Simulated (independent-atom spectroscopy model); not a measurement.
Microprobe k-ratios of DyB₄Rh

Material: DyB₄Rh, density 8.399 g/cm³ (from a DFT-relaxed cell). Simulated microprobe data: single-scattering Monte Carlo (8000 tracks, Dirac elastic cross sections, Joy-Luo stopping), k-ratios against notional pure-element standards, absorption on the way out, no fluorescence or Coster-Kronig feeding. H to Be give no line. Absorption of lines under 1 keV comes from tables that are poor there, so their k-ratios are uncertain by tens of per cent; lines near an edge of the matrix are ill-defined too.

Beam 20 keV at normal incidence, take-off angle 40°.

```
 line  mass share (%)  k-ratio  k / mass fraction  escaping fraction  mean depth (nm)
Dy Lα            52.7    0.468               0.89               0.93              270
 B Kα            14.0   0.0843               0.60               0.07              380
Rh Lα            33.3    0.268               0.80               0.64              330
```

Run: 0.95 s of CPU time on 1 thread of Intel(R) Xeon(R) Processor @ 2.60GHz (shared host), peak memory 0.87 GiB. The time includes the standards where they had not yet been cached.
